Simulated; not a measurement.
A: CaS (rock salt), a = b = c = 5.6958 Å, α = β = γ = 90.00°
B: LiF (rock salt), a = b = c = 3.990 Å, α = β = γ = 90.00°
C: BaTiO₃ (cubic perovskite), a = b = c = 3.9940 Å, α = β = γ = 90.00°

Scan: energy over volume and axial ratio (atoms clamped). One method and one kind of scan serve all of them; meshes and ranges differ. All were relaxed with their symmetry unable to fall. BaTiO3 is run without spin polarisation. This is a high-temperature form of BaTiO3.

Problem. Put the candidates in order of shear modulus C′ = (C11 − C12)/2 (fitted), highest first, for r2SCAN (plane waves to 500 eV, PAW, scalar-relativistic).

Solution. C (101 GPa), A (56 GPa), B (46 GPa)

(Under strain, the slope of the energy per volume gives the stress and its curvature an elastic modulus.)
